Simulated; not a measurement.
## YPt₄ and its competing phases

Level of theory: DFT PBE, scalar-relativistic, plane waves, PAW. Settings: cutoff 420 eV, Γ-centred meshes spaced at most about 0.3 Å⁻¹, and about 0.25 Å⁻¹ or finer for metals (2π included), Gaussian smearing. No spin polarisation.

Formation energies are uncorrected and refer to the elements' standard structures at the same level.

Temperature and zero-point effects are left out. Spin–orbit coupling, which can matter for Pt, is left out.

The competitors are the elements and 5 reference phases of this chemical system (from databases or known types: Y2Pt, Y3Pt, YPt, YPt2, YPt3), relaxed at the same level; other known phases may be missing.

The candidate was reached from: close-packed layers stacked ABABC.

```cif
data_structure
_symmetry_space_group_name_H-M 'P 1'
_symmetry_Int_Tables_number 1
_cell_length_a 2.9043
_cell_length_b 2.9043
_cell_length_c 11.8455
_cell_angle_alpha 90.000
_cell_angle_beta 90.000
_cell_angle_gamma 120.000
_cell_volume 86.53
loop_
_atom_site_label
_atom_site_type_symbol
_atom_site_fract_x
_atom_site_fract_y
_atom_site_fract_z
_atom_site_occupancy
Y1 Y 0.00000 0.00000 0.50000 1
Pt1 Pt 0.33333 0.66667 0.70554 1
Pt2 Pt 0.66667 0.33333 0.90385 1
Pt3 Pt 0.33333 0.66667 0.09615 1
Pt4 Pt 0.66667 0.33333 0.29446 1
```

Task: Where does it stand against these competitors?

Result: Not stable. Its formation energy is -0.037 eV/atom. The lowest competing mixture at this composition is this:

```json
{"phase": "Pt", "space group": "-", "source": "element", "share of atoms": "0.2000", "ΔE_f (eV/atom)": "0.000"}
{"phase": "YPt3", "space group": "Pm-3m (No. 221)", "source": "COD", "share of atoms": "0.8000", "ΔE_f (eV/atom)": "-0.986"}
```

The mixture lies at -0.789 eV/atom, and the candidate lies 0.75 eV/atom above it. The candidate matches no cell in the subsets of the Crystallography Open Database and the Materials Project at hand. The margin is far too high for a likely synthesis.
